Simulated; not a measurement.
Infrared lines of transverse zone-centre modes from LDA (plane waves, PAW):

| ω (cm⁻¹) | relative intensity |
|---|---|
| 771 | 58 |
| 801 | 100 |

**Question.** Pick the material that matches.
(A) MgTe, wurtzite
(B) SiC, wurtzite
(C) AlN, wurtzite
(D) TiC, rock salt

**Answer.** B, SiC, wurtzite

Space group P6_3mc (wurtzite). The LDA relaxation kept the symmetry of its start; phonons on a q-mesh show no instability.

Potentials: the later of the program's two PAW sets.
